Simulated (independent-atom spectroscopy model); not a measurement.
Calculated: specular X-ray reflectivity by Parratt recursion with Névot-Croce roughness and Henke factors; no beam divergence or background; θ is the grazing angle of incidence, not 2θ. Photon energy 8047.8 eV (λ = 1.5406 Å).

Question: A film of IrO₂ lies on Al₂O₃ (density 3.95 g/cm³, roughness 0.34 nm). What thickness, density and surface roughness give this curve?

(θ (°), log₁₀ R): (0.100, -0.02), (0.150, -0.03), (0.200, -0.04), (0.250, -0.05), (0.300, -0.09), (0.350, -0.15), (0.400, -0.26), (0.450, -0.47), (0.500, -0.89), (0.550, -1.64), (0.600, -2.43), (0.650, -1.98), (0.700, -1.84), (0.750, -1.92), (0.800, -2.17), (0.850, -2.63), (0.900, -3.53), (0.950, -3.98), (1.000, -3.17), (1.050, -2.95), (1.100, -2.94), (1.150, -3.09), (1.200, -3.39), (1.250, -3.92), (1.300, -4.77), (1.350, -4.35), (1.400, -3.96), (1.450, -3.82), (1.500, -3.84), (1.550, -3.99), (1.600, -4.23), (1.650, -4.55), (1.700, -4.77), (1.750, -4.71), (1.800, -4.59), (1.850, -4.55), (1.900, -4.58), (1.950, -4.69), (2.000, -4.83), (2.050, -4.98)

Answer: The curve was made with thickness 10.7 nm, density 10.65 g/cm³ and roughness 0.88 nm. In a fit the fringe spacing fixes the thickness, the fringe contrast, and the critical angle where the film's is the higher one, the density, and the decay at high angle the roughness. Three successive clear minima on this grid, from 0.95° to 1.7°, give λ/(2Δsin θ) ≈ 12 nm without a refraction correction.
